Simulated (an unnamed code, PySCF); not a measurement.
A molecule has these computed properties:

| Quantity | Value |
|---|---|
| vertical ionisation energy (to the doublet) (RI-MP2/CBS(def2-TZVPPD,def2-QZVPPD)+[CCSD(T)-MP2]/def2-TZVPPD, the unnamed code; geometry B3LYP-D3(BJ)/def2-TZVP (unnamed code). Frozen core, no spin-orbit coupling) | 15.65 eV |
| orbital gap (PBE/def2-TZVPD, PySCF; gas phase, geometry B3LYP-D3(BJ)/def2-TZVP) | 1.05 eV |
| highest occupied level (CAM-B3LYP/def2-TZVPD, PySCF; gas phase, geometry PBE0-D3(BJ)/def2-TZVP) | -14.65 eV |
| orbital gap (CAM-B3LYP/def2-TZVPD, PySCF; gas phase, geometry PBE0-D3(BJ)/def2-TZVP) | 5.29 eV |
| mean static polarisability (CAM-B3LYP/def2-TZVPD, PySCF; gas phase, geometry PBE0-D3(BJ)/def2-TZVP) | 40.2 bohr³ |
| vertical electron affinity (to the doublet; negative means unbound) (RI-MP2/CBS(def2-TZVPPD,def2-QZVPPD)+[CCSD(T)-MP2]/def2-TZVPPD, the unnamed code; geometry B3LYP-D3(BJ)/def2-TZVP (unnamed code). Frozen core, no spin-orbit coupling) | 8.06 eV |
| highest occupied level (CAM-B3LYP/def2-TZVPD, PySCF; gas phase, geometry B3LYP-D3(BJ)/def2-TZVP) | -14.62 eV |
| orbital gap (CAM-B3LYP/def2-TZVPD, PySCF; gas phase, geometry B3LYP-D3(BJ)/def2-TZVP) | 5.23 eV |
| mean static polarisability (PBE/def2-TZVPD, PySCF; gas phase, geometry B3LYP-D3(BJ)/def2-TZVP) | 41.2 bohr³ |

### Question
Which substance is it?
A) ClZn (SMILES [Cl][Zn], multiplicity 2)
B) ClZn+ (SMILES [Cl][Zn+])
C) H2Zn (SMILES [ZnH2])
D) HSZn+ (SMILES [SH][Zn+])

### Answer
D, HSZn+ (SMILES [SH][Zn+]). The others differ: ClZn+ (SMILES [Cl][Zn+]) has orbital gap 1.70 eV (PBE/def2-TZVPD, PySCF) and mean static polarisability 31.2 bohr³ (PBE/def2-TZVPD, PySCF); ClZn (SMILES [Cl][Zn], multiplicity 2) has mean static polarisability 49.2 bohr³ (PBE/def2-TZVPD, PySCF; gas phase, geometry PBE-D3(BJ)/def2-TZVP) and mean static polarisability 47.2 bohr³ (CAM-B3LYP/def2-TZVPD, PySCF); H2Zn (SMILES [ZnH2]) has orbital gap 5.42 eV (PBE/def2-TZVPD, PySCF; gas phase, geometry PBE-D3(BJ)/def2-TZVPD) and mean static polarisability 30.3 bohr³ (PBE/def2-TZVPD, PySCF; gas phase, geometry PBE-D3(BJ)/def2-TZVPD).

The unnamed code is a program for electronic structure.
